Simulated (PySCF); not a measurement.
A molecule has these computed properties:

| Property | Value |
|---|---|
| dipole moment (PBE/def2-TZVPD, PySCF; gas phase, geometry PBE0-D3(BJ)/def2-TZVPD) | 10.54 D |
| highest occupied level (ωB97X/def2-TZVPD, PySCF; gas phase, geometry PBE0-D3(BJ)/def2-TZVPD) | -7.97 eV |
| dipole moment (ωB97X/def2-TZVPD, PySCF; gas phase, geometry PBE0-D3(BJ)/def2-TZVPD) | 11.36 D |
| dipole moment (HF/def2-TZVPD, PySCF; gas phase, geometry PBE0-D3(BJ)/def2-TZVPD) | 11.61 D |
| mean static polarisability (HF/def2-TZVPD, PySCF; gas phase, geometry PBE0-D3(BJ)/def2-TZVPD) | 51.9 bohr³ |
| orbital gap (ωB97X/def2-TZVPD, PySCF; gas phase, geometry PBE0-D3(BJ)/def2-TZVPD) | 7.92 eV |
| dipole moment (HF/def2-TZVPD, PySCF; gas phase, geometry B3LYP-D3(BJ)/def2-TZVPD) | 11.84 D |
| orbital gap (PBE/def2-TZVPD, PySCF; gas phase, geometry PBE0-D3(BJ)/def2-TZVPD) | 2.94 eV |
| highest occupied level (PBE/def2-TZVPD, PySCF; gas phase, geometry PBE0-D3(BJ)/def2-TZVPD) | -4.62 eV |

Task: Identify it.
A) BrPb+ (SMILES [Br][Pb+])
B) BrCs (SMILES [Br][Cs])
C) AlBr2+ (SMILES [Br][Al+][Br])
D) C2H2BrCl (SMILES Cl/C=C\Br)

Result: B, BrCs (SMILES [Br][Cs]). The others differ: C2H2BrCl (SMILES Cl/C=C\Br) has dipole moment 1.65 D (PBE/def2-TZVPD, PySCF; gas phase, geometry B3LYP-D3(BJ)/def2-SVP) and orbital gap 4.59 eV (PBE/def2-TZVPD, PySCF; gas phase, geometry B3LYP-D3(BJ)/def2-SVP); AlBr2+ (SMILES [Br][Al+][Br]) has highest occupied level -13.45 eV (PBE/def2-TZVPD, PySCF; gas phase, geometry B3LYP-D3(BJ)/def2-TZVP) and highest occupied level -17.03 eV (ωB97X/def2-TZVPD, PySCF; gas phase, geometry B3LYP-D3(BJ)/def2-TZVP); BrPb+ (SMILES [Br][Pb+]) has highest occupied level -12.77 eV (PBE/def2-TZVPD, PySCF; gas phase, geometry B3LYP-D3(BJ)/def2-TZVP) and orbital gap 3.35 eV (PBE/def2-TZVPD, PySCF; gas phase, geometry B3LYP-D3(BJ)/def2-TZVP).
